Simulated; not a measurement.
CoO (nearly rock salt, space group No. 166), r²SCAN (plane waves, PAW). The conduction-band minimum lies at T, with 1 equivalent valley. Second derivatives d²E/dk² of the lowest band at one valley (eV·Å²), along Cartesian directions:

| direction | d²E/dk² |
|---|---|
| [100] | 5.691 |
| [010] | 5.691 |
| [001] | 2.750 |
| [110] | 5.691 |
| [101] | 4.221 |
| [011] | 4.221 |

### Question
Find the principal effective masses, the density-of-states mass and the conductivity mass.

### Answer
Off-diagonal terms follow from H_xy = H[110] − (H_xx + H_yy)/2, and m*/mₑ = 7.620 eV·Å² over each eigenvalue: 1.3, 1.3, 2.8. One valley's DOS mass (m₁m₂m₃)^(1/3) = 1.7, conductivity mass 3/(Σ 1/mᵢ) = 1.6 mₑ.

### Question
What effective density of states Nc follows at 300 K for parabolic valleys?

### Answer
Nc = 2.509e19 × 1 × (1.7)^(3/2) ≈ 5.6e19 cm⁻³.

Space group R-3m (nearly rock salt). The cell lies within 0.08 Å of space group Fm-3m (rock salt), so the lower symmetry may be a remainder of the relaxation or due to the spin order. The r²SCAN relaxation kept the symmetry of its start, as lowered by the spin order. The final state is antiferromagnetic, chosen from 4 collinear starts compared on coarse meshes (ties went to the first, and starts can fall back to one state), not a proven ground state. Textbook magnetic order: antiferromagnetic. Other orbital occupations within this spin state were not tried. No Hubbard U is applied. Point labels and valley counts follow the cell and symmetry of the run, lower than the named group.

Potentials: the later of the program's two PAW sets.

Edges and masses are those of Kohn–Sham bands, whose gap is no quasiparticle gap.
